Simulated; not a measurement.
GeSe:
```cif
data_Ge4Se4
_chemical_formula_sum 'Ge4 Se4'
_space_group_name_H-M_alt 'Pnma'
_space_group_IT_number 62
_space_group_name_Hall '-P 2ac 2n'
_cell_length_a 8.39165
_cell_length_b 3.79743
_cell_length_c 5.94371
_cell_angle_alpha 90.000
_cell_angle_beta 90.000
_cell_angle_gamma 90.000
loop_
_atom_site_label
_atom_site_type_symbol
_atom_site_symmetry_multiplicity
_atom_site_Wyckoff_symbol
_atom_site_fract_x
_atom_site_fract_y
_atom_site_fract_z
_atom_site_occupancy
Ge1 Ge 4 c 0.00887 0.25000 0.73575 1
Se1 Se 4 c 0.32578 0.25000 0.40789 1
```

Relaxed at zero pressure with plane-wave PAW HSE06.

Problem. The volume is raised by 3 % and shape and atoms relax at that volume. What pressure results, and how do the axes share the change?

Solution. -0.4 GPa; a 2.2 %, b -0.4 %, c 1.3 %; the energy rises by 1 meV/atom.

Problem. Give the new structure.

Solution. 
Space group Pnma (No. 62); a = 8.573 Å, b = 3.781 Å, c = 6.019 Å, α = 90.00°, β = 90.00°, γ = 90.00°

| atom | site | symmetry | x | y | z |
|---|---|---|---|---|---|
| Ge | 4c | .m. | 0.0135 | 0.2500 | 0.7402 |
| Se | 4c | .m. | 0.3264 | 0.2500 | 0.4145 |

The phase is kept; no other phase was compared at this pressure.

The cell was relaxed with HSE06 under the symmetry of its start. The volume moved by 45 % from the start of the relaxation.

Potentials: the later of the program's two PAW sets.
